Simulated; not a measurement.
## Is this Zn6O stable against decomposition?

Method: DFT PBE, scalar-relativistic, plane waves, PAW. All cells share a 420 eV cutoff and Γ-centred k meshes spaced about 0.3 Å⁻¹ or finer (0.25 for metals, 2π included). No spin polarisation.

The zero of energy is the elements' standard structures at the same level (O₂ as a molecule); no fitted shifts are applied.

All energies are static (0 K, no zero-point motion).

The competitors are the elements and 3 reference phases of this chemical system (from databases or known types: Zn5O12, ZnO, ZnO2), relaxed at the same level; other known phases may be missing.

The candidate was reached from: a cell proposed by chemical analogy.

```
Zn O
1.0
     2.99821    0.00000    0.00000
    -1.49911    2.59653    0.00000
     0.00000    0.00000   13.21989
Zn O
6 1
Direct
  0.33333 0.66667 0.23099
  0.00000 0.00000 0.01093
  0.00000 0.00000 0.37905
  0.33333 0.66667 0.53260
  0.00000 0.00000 0.68874
  0.33333 0.66667 0.84705
  0.33333 0.66667 0.08563
```

Task: Where does it stand against these competitors?

Result: Not stable. Its formation energy is -0.286 eV/atom. The lowest competing mixture at this composition is this:

```tsv
phase	space group	source	share of atoms	ΔE_f (eV/atom)
Zn	-	element	0.7143	-0.0039
ZnO	P6_3mc (No. 186)	COD	0.2857	-1.424
```

The lowest database cell of Zn (-0.0039) lies slightly below the reference, hence the non-zero entry.

The mixture lies at -0.410 eV/atom, and the candidate lies 124 meV/atom above it (123 meV/atom from unrounded values). The candidate matches no cell in the subsets of the Crystallography Open Database and the Materials Project at hand. It is metastable at best. Phonons aren't part of this comparison.
